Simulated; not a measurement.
input.yaml

```yaml
crystal:
  lattice:
    - [1.978897, -3.427725, 4.888081]
    - [1.978308, 3.427639, 4.888259]
    - [-3.958507, 0.000467, 4.888697]
  atoms:
    - { symbol: Al, position: [0.0592605644, 0.7239143668, 0.3905603879] }
    - { symbol: Al, position: [0.4160085093, 0.0807217444, 0.7473635177] }
    - { symbol: Al, position: [0.2946447242, 0.5425081998, 0.9303788506] }
    - { symbol: Al, position: [0.5990358942, 0.9592570676, 0.2092492632] }
    - { symbol: Al, position: [0.877817106, 0.2637733353, 0.6259990888] }
    - { symbol: Ni, position: [0.8740160963, 0.5386160108, 0.2053369527] }
    - { symbol: Ni, position: [0.2309823148, 0.8957904449, 0.5624595142] }
    - { symbol: Ni, position: [0.6931148241, 0.3577583661, 0.0244530727] }
    - { symbol: Ni, position: [0.0680583148, 0.4319073246, 0.7769863052] }
    - { symbol: Ni, position: [0.4456554119, 0.732725255, 0.0985211508] }
    - { symbol: Ni, position: [0.7672258658, 0.1103290076, 0.3994413515] }
    - { symbol: Ni, position: [0.4822453259, 0.489005535, 0.5096913814] }
    - { symbol: Ni, position: [0.8242315862, 0.8430560418, 0.8136466794] }
    - { symbol: Ni, position: [0.1784076345, 0.1469127096, 0.1555866688] }
    - { symbol: Ni, position: [0.6528544782, 0.6923962697, 0.6345746531] }
    - { symbol: Ni, position: [0.0276602055, 0.9679003492, 0.9842052555] }
    - { symbol: Ni, position: [0.3032493984, 0.31753779, 0.3590031192] }
basis:
  ecutwfc: 420
kpoints:
  mp_grid: { grid: [6, 6, 6] }
hamiltonian:
  xc: pbe
scf:
  occupations: { method: gaussian, width: 0.1 }
  n_extra_bands: 8
output:
  forces: true
  stress: true
  eigenvalues: true
  populations: true
  dos:
    method: { smearing: { sigma: 0.1, scheme: gaussian } }
    projected: true
    de: 0.02
  write_density: true
  write_potential: true
  elf: true
  volumetric_format: npy
```

Command:
```bash
dft run input.yaml --threads 4 --pin off --max-ram 9216MiB --backend cpu --events-out ev --progress --plain --runs-dir out
```

Method: DFT PBE, scalar-relativistic, plane waves, PAW.

Abridged output:

```
scf.n_extra_bands = 8 over 116 filled bands (N_el = 231.0): the run solves 124 bands
Pseudopotentials: kind: paw
Pseudopotential: Al, paw, valence charge 3, recommended cutoff 420 eV (normal)
Pseudopotential: Ni, paw, valence charge 18, recommended cutoff 420 eV (normal)
Functional definition: PBE
Crystal: 17 atoms, lattice volume = 198.961 Å³
Basis set: ecut = 420 eV, 3887 PW (Γ), exchange–correlation on 90×90×90 points (8 copies of the dense FFT grid, shifted against one another)
Bands: 124, of which v1, the nominal top of the filled ones, is band 116 counted from 1 (115 counted from 0)
Symmetry: 1 space group operations
Space group: P1 (ITA 1), of the structure as read, at distance tolerance 5.8e-5 Å
k-points: 112 of 216 (time reversal used)
Initial density: superposition of atomic densities (neutral atoms: chi_scale 0, normalization atom), corrected by the library's trained network
Initial wavefunctions: pseudopotential atomic-orbital guess
Functional: x = pbe(κ = 0.804, μ = 0.21951497), c = pbe(β = 0.06672455)
SCF iter   1: F=—  HF=-72771.473867 eV  |F-HF|=—  |Δ(HF+E_count)|=         —  Δρ=1.02e-2  dr2=1.59e-1  ethr=1.77e-3  ⟨swp⟩=5.0  Hψ=50973  notcnv=0
SCF iter   2: F=—  HF=-72771.461979 eV  |F-HF|=—  |Δ(HF+E_count)|=   1.19e-2  Δρ=3.26e-3  dr2=1.84e-2  ethr=6.89e-5  ⟨swp⟩=2.0  Hψ=18687  notcnv=0
SCF iter   3: F=—  HF=-72771.460737 eV  |F-HF|=—  |Δ(HF+E_count)|=   1.24e-3  Δρ=8.22e-4  dr2=1.61e-3  ethr=7.97e-6  ⟨swp⟩=1.1  Hψ=13749  notcnv=0
SCF iter   4: F=—  HF=-72771.460690 eV  |F-HF|=—  |Δ(HF+E_count)|=   4.69e-5  Δρ=2.60e-4  dr2=9.45e-5  ethr=6.98e-7  ⟨swp⟩=2.4  Hψ=20807  notcnv=0
SCF iter   5: F=—  HF=-72771.460537 eV  |F-HF|=—  |Δ(HF+E_count)|=   1.53e-4  Δρ=1.15e-4  dr2=1.68e-5  ethr=4.09e-8  ⟨swp⟩=2.1  Hψ=23010  notcnv=0
SCF iter   6: F=—  HF=-72771.460534 eV  |F-HF|=—  |Δ(HF+E_count)|=   2.22e-6  Δρ=4.48e-5  dr2=3.76e-6  ethr=7.27e-9  ⟨swp⟩=2.0  Hψ=25497  notcnv=0
SCF iter   7: F=—  HF=-72771.460534 eV  |F-HF|=—  |Δ(HF+E_count)|=   2.34e-7  Δρ=2.37e-5  dr2=7.96e-7  ethr=1.63e-9  ⟨swp⟩=2.0  Hψ=22972  notcnv=0
SCF iter   8: F=—  HF=-72771.460534 eV  |F-HF|=—  |Δ(HF+E_count)|=   1.28e-7  Δρ=9.51e-6  dr2=1.83e-7  ethr=3.45e-10  ⟨swp⟩=2.0  Hψ=21575  notcnv=0
SCF iter   9: F=-72771.460534 eV  HF=-72771.460534 eV  |F-HF|=2.67e-8  |Δ(HF+E_count)|=   1.72e-8  Δρ=3.71e-6  dr2=3.45e-8  ethr=4.33e-11  ⟨swp⟩=10.2  Hψ=101802  notcnv=0
SCF 1 converged in 9 iterations: F = -72771.460534 eV  dr2 = 3.45e-8
SCF converged after 9 iterations
Free energy (F): -72771.460534 eV
Harris-Foulkes:  -72771.460534 eV  (|F-HF|=2.67e-8)
Internal energy: -72771.397839 eV  (E = F + TS)
E sigma→0 (E₀):  -72771.429187 eV
Entropy (-TS):   -0.062695 eV (-3.688 meV/atom)
Fermi energy:    15.018006 eV
--- Per-component energies (eV) ---
  E_band       = -3894.124990
  E_kinetic    = 3533.776499
  E_local      = -50769.406659  (includes V_loc(G=0)·N_el)
  E_nonlocal   = 7692.797460
  E_hartree    = 21739.583958
  E_xc         = -1224.344900
  E_vxc        = -1467.623975  (∫ρ·V_xc dr)
  E_paw        = -21915.403542  (= ΣΔE_a)
  E_vpaw       = -6362.832252  (= ΣTr[D̂ρ^β])
  E_aug_tail   = 0.006440  (compensation charges beyond the density's cutoff)
  E_ewald      = -31828.407096
  E_smearing   = -0.062695  (= −TS)
--- Forces (eV/Å), atoms counted from 1 ---
  atom   1  Al    -0.00036350     0.00049209     0.02156968
  atom   2  Al     0.00051248     0.00026768    -0.00819966
  atom   3  Al     0.00023792    -0.00578861    -0.00078513
  atom   4  Al     0.00520447     0.00271426    -0.00107490
  atom   5  Al    -0.00512939     0.00293027    -0.00162921
  atom   6  Ni     0.00041406     0.00049655    -0.02967815
  atom   7  Ni     0.00060913    -0.00098426     0.02688689
  atom   8  Ni     0.00018680    -0.00006207    -0.03486437
  atom   9  Ni     0.00682921    -0.01997697     0.00101181
  atom  10  Ni     0.01333116     0.01534618     0.00055355
  atom  11  Ni    -0.02014224     0.00490111     0.00066983
  atom  12  Ni    -0.01385465     0.00659717    -0.01132034
  atom  13  Ni     0.01282209     0.00814964    -0.01173020
  atom  14  Ni     0.00024412    -0.01498214    -0.01156379
  atom  15  Ni     0.00616403    -0.00482813     0.01971729
  atom  16  Ni    -0.00765195    -0.00344209     0.02067817
  atom  17  Ni     0.00058618     0.00816929     0.01976227
--- Stress (GPa, compression-positive) ---
       -0.134761       0.004771       0.001004
        0.004771      -0.134444       0.000529
        0.001004       0.000529      -0.023104
  P = ⅓ Tr σ = -0.0974 GPa (-0.974 kbar)
--- Band table (eV; the first three rows and the last of 112) ---
  k-point 0: bands = ["-88.0501", "-88.0492", "-88.0490", "-87.9896", "-87.9893", "-87.9892", "-87.9192", "-87.8983", "-87.8527", "-87.8526", "-87.8512", "-87.8371", "-48.5084", "-48.5082", "-48.5022", "-48.4615", "-48.4615", "-48.4614", "-48.4413", "-48.4413", "-48.4412", "-48.4333", "-48.4218", "-48.4218", "-48.4120", "-48.4120", "-48.4087", "-48.3658", "-48.3658", "-48.3622", "-48.3541", "-48.3540", "-48.3182", "-48.3132", "-48.3131", "-48.2826", "-48.2733", "-48.2733", "-48.2603", "-48.2548", "-48.2548", "-48.2436", "-48.2434", "-48.2361", "-48.2043", "-48.2043", "-48.2041", "-48.1564", "4.9555", "8.9624", "8.9701", "8.9705", "9.5430", "9.9387", "9.9391", "10.3607", "10.4378", "10.5454", ...
  k-point 1: bands = ["-88.0501", "-88.0492", "-88.0491", "-87.9896", "-87.9893", "-87.9892", "-87.9192", "-87.8983", "-87.8527", "-87.8526", "-87.8513", "-87.8371", "-48.5083", "-48.5079", "-48.5024", "-48.4656", "-48.4628", "-48.4584", "-48.4441", "-48.4405", "-48.4385", "-48.4326", "-48.4226", "-48.4204", "-48.4120", "-48.4117", "-48.4090", "-48.3675", "-48.3652", "-48.3614", "-48.3541", "-48.3529", "-48.3180", "-48.3138", "-48.3125", "-48.2835", "-48.2744", "-48.2705", "-48.2611", "-48.2557", "-48.2546", "-48.2450", "-48.2419", "-48.2364", "-48.2048", "-48.2043", "-48.2035", "-48.1564", "5.0961", "8.1285", "8.8967", "9.2016", "9.4546", "9.8506", "10.0866", "10.2323", "10.3177", "10.5216" ...
  k-point 2: bands = ["-88.0499", "-88.0493", "-88.0491", "-87.9896", "-87.9894", "-87.9892", "-87.9192", "-87.8983", "-87.8527", "-87.8524", "-87.8515", "-87.8371", "-48.5082", "-48.5071", "-48.5029", "-48.4692", "-48.4650", "-48.4567", "-48.4456", "-48.4389", "-48.4370", "-48.4312", "-48.4232", "-48.4192", "-48.4117", "-48.4111", "-48.4097", "-48.3700", "-48.3644", "-48.3608", "-48.3526", "-48.3515", "-48.3176", "-48.3145", "-48.3120", "-48.2848", "-48.2741", "-48.2686", "-48.2626", "-48.2571", "-48.2543", "-48.2461", "-48.2406", "-48.2370", "-48.2052", "-48.2043", "-48.2029", "-48.1565", "5.5116", "7.0999", "8.8662", "9.1515", "9.4710", "9.5200", "9.8551", "10.1566", "10.3547", "10.7409", ...
  k-point 111: bands = ["-88.0501", "-88.0492", "-88.0490", "-87.9895", "-87.9894", "-87.9893", "-87.9192", "-87.8984", "-87.8526", "-87.8525", "-87.8515", "-87.8371", "-48.5085", "-48.5084", "-48.5023", "-48.4644", "-48.4643", "-48.4594", "-48.4419", "-48.4419", "-48.4372", "-48.4275", "-48.4274", "-48.4202", "-48.4126", "-48.4126", "-48.4091", "-48.3698", "-48.3698", "-48.3551", "-48.3551", "-48.3507", "-48.3173", "-48.3105", "-48.3104", "-48.2868", "-48.2702", "-48.2689", "-48.2688", "-48.2531", "-48.2527", "-48.2526", "-48.2380", "-48.2379", "-48.2043", "-48.2040", "-48.2040", "-48.1564", "6.3569", "6.6789", "8.6176", "8.6179", "8.6891", "9.4470", "9.4472", "9.5301", "11.0100", "11.0271" ...
--- Löwdin populations: 17 sites ---
  site symbol q [e]
     0     Al      3.5496
     1     Al      3.4846
     2     Al      3.5351
     3     Al      3.5351
     4     Al      3.5351
     5     Ni     17.6082
     6     Ni     17.5782
     7     Ni     17.6798
     8     Ni     17.6045
     9     Ni     17.6046
    10     Ni     17.6045
    11     Ni     17.6178
    12     Ni     17.6179
    13     Ni     17.6179
    14     Ni     17.5729
    15     Ni     17.5729
    16     Ni     17.5729
  spilling = 0.009126 (of n_electrons = 231.000000)
```

The calculation finished and met its thresholds.

Time: 38 s on 4 threads of AMD EPYC 9R45 96-Core Processor (Zen 5) (shared host), peak memory 2.3 GiB.